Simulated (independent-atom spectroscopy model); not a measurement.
**X-ray reflectivity of Sn / MgO**

Simulated: specular X-ray reflectivity by Parratt recursion with Névot-Croce roughness and Henke factors; no beam divergence or background; θ is the grazing angle of incidence, not 2θ. Photon energy 8047.8 eV; layers from the top.

| layer | density (g/cm³) | thickness (nm) | roughness of its top (nm) |
| --- | --- | --- | --- |
| Sn | 7.15 | 1.9 | 0.39 |
| MgO | 3.58 | substrate | 0.63 |

(θ (°), log₁₀ R): (0.100, -0.02), (0.150, -0.04), (0.200, -0.05), (0.250, -0.08), (0.300, -0.72), (0.350, -1.14), (0.400, -1.40), (0.450, -1.60), (0.500, -1.77), (0.550, -1.91), (0.600, -2.04), (0.650, -2.15), (0.700, -2.26), (0.750, -2.37), (0.800, -2.47), (0.850, -2.57), (0.900, -2.66), (0.950, -2.76), (1.000, -2.85), (1.050, -2.94), (1.100, -3.04), (1.150, -3.13), (1.200, -3.23), (1.250, -3.32), (1.300, -3.41), (1.350, -3.51), (1.400, -3.61), (1.450, -3.70), (1.500, -3.80), (1.550, -3.90), (1.600, -4.00), (1.650, -4.10), (1.700, -4.20), (1.750, -4.29), (1.800, -4.39), (1.850, -4.49), (1.900, -4.58), (1.950, -4.67), (2.000, -4.76), (2.050, -4.85), (2.100, -4.93), (2.150, -5.01), (2.200, -5.09), (2.250, -5.16), (2.300, -5.23), (2.350, -5.29), (2.400, -5.36), (2.450, -5.42), (2.500, -5.48), (2.550, -5.54)

The reflectivity stays below one half from 0.3° on. Away from its ends the grid shows no minima deeper than 0.02 in log₁₀ R, and log₁₀ R is -5.5 at 2.55°.
